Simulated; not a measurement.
Ge (space group Ia-3)

```yaml
crystal:
  lattice:
    - [-3.46863, 3.46863, 3.46863]
    - [3.46863, -3.46863, 3.46863]
    - [3.46863, 3.46863, -3.46863]
  atoms:
    - { symbol: Ge, position: [0.50000, 0.00000, 0.79579] }
    - { symbol: Ge, position: [0.50000, 0.00000, 0.20421] }
    - { symbol: Ge, position: [0.70421, 0.70421, 0.70421] }
    - { symbol: Ge, position: [0.29579, 0.29579, 0.29579] }
    - { symbol: Ge, position: [0.00000, 0.79579, 0.50000] }
    - { symbol: Ge, position: [0.00000, 0.20421, 0.50000] }
    - { symbol: Ge, position: [0.79579, 0.50000, 0.00000] }
    - { symbol: Ge, position: [0.20421, 0.50000, 0.00000] }
```

The volume is varied about the relaxed value V₀ at fixed cell shape. The atoms relax within the cell's symmetry.

Computed with PBEsol (plane waves to 420 eV, PAW, scalar-relativistic). k mesh 10×10×10 (Γ-centred), Fermi-Dirac smearing 0.05 eV. Energies are smeared free energies. Ge was relaxed with its symmetry unable to fall. This structure of Ge comes from the Materials Project and wasn't matched to a measured cell, so whether it has been observed is unchecked; the measured ambient cells at hand have space group No. 227. The zero of ΔE is the relaxed starting cell.

Problem. Estimate the ΔE (meV/atom) for V/V₀ = 0.955, 0.970, 0.985, 1.015, 1.030.

Solution. 
| V/V₀ | ΔE (meV/atom) |
|---|---|
| 0.955 | 9 |
| 0.970 | 4 |
| 0.985 | 1 |
| 1.015 | 1 |
| 1.030 | 4 |

(Under strain, the slope of the energy per volume gives the stress and its curvature an elastic modulus.)
